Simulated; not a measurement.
An unnamed-code run. Input:

Unnamed-code input:
```yaml
crystal:
  lattice:
    - [-2.1283300896, 2.1283300896, 4.9393211055]
    - [2.1283300896, -2.1283300896, 4.9393211055]
    - [2.1283300896, 2.1283300896, -4.9393211055]
  atoms:
    - { symbol: Zr, position: [0.0, 0.0, 0.0] }
    - { symbol: In, position: [0.25, 0.75, 0.5] }
    - { symbol: In, position: [0.75, 0.25, 0.5] }
    - { symbol: In, position: [0.5, 0.5, 0.0] }
kpoints:
  mp_grid: { grid: [14, 14, 14] }
hamiltonian:
  xc: r2scan
  pseudopotentials: { kind: paw }
scf:
  occupations: { method: gaussian, width: 0.1 }
relax:
  f_tol: 0.01
  max_steps: 60
  cell: { stress_tol: 0.008 }
output: { eigenvalues: true }
```

Output (shortened):

```
Relaxation: its limit of steps is 60 (relax.max_steps)
Pseudopotentials: kind: paw
Pseudopotential: Zr, paw, valence charge 12
Pseudopotential: In, paw, valence charge 13
Functional definition: r2SCAN
Crystal: 4 atoms, lattice volume = 89.496 Å³
Basis set: ecut = 500 eV, 2275 PW (Γ), exchange–correlation on 180×180×180 points (64 copies of the dense FFT grid, shifted against one another)
Bands: 31, of which v1, the nominal top of the filled ones, is band 26 counted from 1 (25 counted from 0)
Symmetry: 16 space group operations
Space group: I4/mmm (ITA 139), of the structure as read, at distance tolerance 4.5e-5 Å
k-points: 244 of 2744
PAW frozen core: Zr, regenerated for the run's functional
PAW frozen core: In, regenerated for the run's functional
Initial wavefunctions: pseudopotential atomic-orbital guess
Eigensolver: davidson
Functional: x = r2scan, c = r2scan; τ floored in thin density (d = 2e-4 eV/Å³)
all-band conjugate gradients solve this SCF's bands
SCF 1 converged in 7 iterations: F = -21031.834895 eV  dr2 = 4.95e-8
relax step   1: F+E_penalty+E_count = -21031.83489548 eV  Δ(F+E_penalty+E_count) = +0.000e0 eV  max|allowed force component| = 9.541e-18 eV/Å  Δτ_max = 0.0000 Å  P = +0.002 GPa  Ω = 89.496 Å³  (7 SCF iters, dr2 threshold 1.00e-7 eV, accepted)
density extrapolation: transplant  |δρ|_rms = 2.766e-2 e/Å³  SAD shift = 1.514e-3 e/Å³
Crystal: 4 atoms, lattice volume = 89.510 Å³
Initial density: handed on by an earlier stage of this run
Initial wavefunctions: those handed on with the density
SCF 2 converged in 5 iterations: F = -21031.834915 eV  dr2 = 1.29e-8
relax step   2: F+E_penalty+E_count = -21031.83491506 eV  Δ(F+E_penalty+E_count) = -1.958e-5 eV  max|allowed force component| = 8.674e-18 eV/Å  Δτ_max = 0.0000 Å  P = +0.003 GPa  Ω = 89.510 Å³  energy of the carried Pulay correction = -3.489e-6 eV  (5 SCF …
density extrapolation: transplant  |δρ|_rms = 2.765e-2 e/Å³  SAD shift = 5.577e-4 e/Å³
Crystal: 4 atoms, lattice volume = 89.508 Å³
SCF 3 converged in 5 iterations: F = -21031.834928 eV  dr2 = 2.09e-9
relax step   3: F+E_penalty+E_count = -21031.83492801 eV  Δ(F+E_penalty+E_count) = -1.295e-5 eV  max|allowed force component| = 8.674e-18 eV/Å  Δτ_max = 0.0000 Å  P = -0.001 GPa  Ω = 89.508 Å³  energy of the carried Pulay correction = -2.925e-6 eV  (5 SCF …
Crystal: 4 atoms, lattice volume = 89.508 Å³
Initial wavefunctions: pseudopotential atomic-orbital guess (no wavefunctions were taken with the density)
SCF 4 converged in 5 iterations: F = -21031.834931 eV  dr2 = 5.93e-13
relax step   4: F+E_penalty+E_count = -21031.83493096 eV  Δ(F+E_penalty+E_count) = -2.952e-6 eV  max|allowed force component| = 6.939e-18 eV/Å  Δτ_max = 0.0000 Å  P = -0.001 GPa  Ω = 89.508 Å³  stress off target by 5.58e-4 GPa  SCF on the basis re-selected at …
SCF converged after 5 iterations
Stability not checked: this state was not tested for a lower state beside it, because too few of the mixer's solves of this state at the end of the SCF gave a …
Free energy (F): -21031.834931 eV
Harris-Foulkes:  -21031.834931 eV  (|F-HF|=1.09e-11)
Internal energy: -21031.829218 eV  (E = F + TS)
E sigma→0 (E₀):  -21031.832074 eV
Entropy (-TS):   -0.005713 eV (-1.428 meV/atom)
Fermi energy:    12.864717 eV
--- Per-component energies (eV) ---
  E_band       = -110.311071
  E_kinetic    = 1061.879216
  E_local      = -3556.330376  (includes V_loc(G=0)·N_el)
  E_nonlocal   = 1180.559243
  E_hartree    = 1359.233080
  E_xc         = -760.490061
  E_vxc        = -534.595842  (∫ρ·V_xc dr)
  E_paw        = -15521.650833  (= ΣΔE_a)
  E_vpaw       = -1015.485668  (= ΣTr[D̂ρ^β])
  E_aug_tail   = 0.000033  (compensation charges beyond the density's cutoff)
  E_vtau       = 35.196160  (kinetic-family band-sum trace: ∫τ·v_τ [+ j·A + Jᵃ·Aᵃ] dr)
  E_ewald      = -4797.761416
  E_core_change = 2.731896  (= ΣΔE_core)
  E_smearing   = -0.005713  (= −TS)
  E_closure    = 0.000000  (closes the sum)
  Σ components = -21031.834931   (vs F -21031.834931, Δ=0.00e0)
--- Forces (eV/Å), atoms counted from 1 ---
  atom   1  Zr     0.00000000     0.00000000     0.00000000
  atom   2  In     0.00000000     0.00000000     0.00000000
  atom   3  In     0.00000000     0.00000000     0.00000000
  atom   4  In     0.00000000     0.00000000     0.00000000
  max |Σ_I F_I| component: 1.39e-17 eV/Å
--- Stress (GPa, compression-positive) ---
       -0.000558       0.000000       0.000000
        0.000000      -0.000558       0.000000
        0.000000       0.000000      -0.000524
  P = ⅓ Tr σ = -0.0005 GPa (-0.005 kbar)
  The stress holds the Pulay correction. Without it, at fixed plane waves, as pw.x and ABINIT print it: P = -0.0355 GPa
  The stress includes an estimate of the error left by incomplete SCF convergence (largest component 0.0000 GPa).
--- Band table (eV; the first three rows and the last of 244) ---
  k-point 0: bands = ["-37.9641", "-15.3349", "-15.3349", "-15.2678", "-2.6672", "-2.4373", "-2.3747", "-2.2164", "-2.2164", "-2.1653", "-2.1653", "-2.1080", "-2.0824", "-2.0784", "-1.8769", "-1.8490", "-1.8490", "-1.8245", "-1.5794", "2.7011", "9.0389", …
  k-point 1: bands = ["-37.9639", "-15.3377", "-15.3364", "-15.2676", "-2.6452", "-2.4212", "-2.3612", "-2.2267", "-2.2054", "-2.1665", "-2.1658", "-2.1011", "-2.0746", "-2.0690", "-1.8914", "-1.8643", "-1.8445", "-1.8362", "-1.6086", "2.8025", "9.1107", …
  k-point 2: bands = ["-37.9635", "-15.3449", "-15.3408", "-15.2670", "-2.5907", "-2.3767", "-2.3215", "-2.2466", "-2.1761", "-2.1709", "-2.1680", "-2.0856", "-2.0571", "-2.0415", "-1.9240", "-1.9053", "-1.8686", "-1.8555", "-1.6732", "3.1056", "9.2967", …
  k-point 243: bands = ["-37.9640", "-15.3345", "-15.3345", "-15.2715", "-2.6519", "-2.5179", "-2.4270", "-2.4270", "-2.3021", "-2.2095", "-2.1238", "-2.0637", "-1.9377", "-1.9377", "-1.8570", "-1.8570", "-1.8295", "-1.7529", "-1.5794", "4.1317", "5.0557", …
  band table: 31 of 31 bands, residual norms ≤ 1.0e-3 eV
--- Relaxed structure (3 steps of the walk, 3 accepted, 1 SCFs on fresh bases) ---
  F+E_penalty+E_count = -21031.83493096 eV   max|allowed force component| = 6.939e-18 eV/Å   (the final SCF, on the basis selected at the relaxed cell)
to start a new deck from the relaxed geometry:
  cell:  # Å, volume = 89.5083 Å³
    - [-2.1275158305886834, 2.1275158305886834, 4.943764711249237]
    - [2.1275158305886834, -2.1275158305886834, 4.943764711249237]
    - [2.1275158305886834, 2.1275158305886834, -4.943764711249237]
  atoms:
    - { symbol: Zr, position: [0.0, 0.0, 0.0] }
    - { symbol: In, position: [0.25000000000000006, 0.7499999999999999, 0.49999999999999994] }
    - { symbol: In, position: [0.7499999999999999, 0.25000000000000006, 0.49999999999999994] }
    - { symbol: In, position: [0.5, 0.5, 0.0] }
```

Cost: about 2.4 core-minutes (a rough figure) on shared cores.

The workflow started from a Materials Project entry (that database holds measured and hypothetical structures alike); the Crystallography Open Database copy checked does not list it. Whether it is the stable phase at ambient conditions was not checked. The r²SCAN relaxation kept the symmetry of its start; whether a distortion lowers the energy is not shown. No spin polarisation was allowed. Spin–orbit coupling is left out wherever it is not named.

Potentials: the later of the program's two PAW sets.

The unnamed code is a plane-wave DFT program.
